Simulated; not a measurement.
LiNbO$_{3}$ in space group R-3c (No. 167; Li on 6a, Nb on 6b, O on 18e) at seven volumes, the unnamed program at the PBEsol level (PAW), shape and atoms relaxed at each. One row is withheld.

```
V (Å³/atom)  P (GPa)  gap on the k-mesh (eV)
-----------  -------  ----------------------
9.630              ?                       ?
9.947          10.96                    2.70
10.265          4.99                    2.66
10.582          0.00                    2.56
10.899         -4.19                    2.46
11.217         -7.63                    2.37
11.534        -10.49                    2.27
```

Task: Fit the shown pressures and predict the withheld one.

Result: Third-order Birch–Murnaghan: P = (3/2)B₀(x^(7/2) − x^(5/2))[1 + (3/4)(B′ − 4)(x − 1)] with x = (V₀/V)^(2/3). Least squares on the six rows gives V₀ = 10.581 Å³/atom, B₀ = 151.6 GPa, B′ = 5.09. At V = 9.630, x = 1.0648 and P = 18.15 GPa. The run itself gave 18.02 GPa.

Task: Do the same for the gap.

Result: A parabola in y = ln(V/V₀) gives E_g = 2.56 + (-2.8)y + (-7)y² eV; at y = -0.0942 that is 2.77 eV. The run gave 2.75 eV.

The first step of the workflow began from a Materials Project structure, measured or hypothetical; the Crystallography Open Database files this formula in space group No. 167, but the cells were not matched. It is not the phase usual at ambient conditions (space group No. 161). Symmetry was held in the PBEsol relaxation; its stability against distortions is not shown here. No spin polarisation was allowed. Scalar-relativistic: spin–orbit coupling is off unless named, which matters more the heavier the elements.

Potentials: the earlier of the program's two PAW sets. The files were generated under PBE; for other functionals the program regenerates the frozen cores, and for LDA and PBEsol the local potential too.
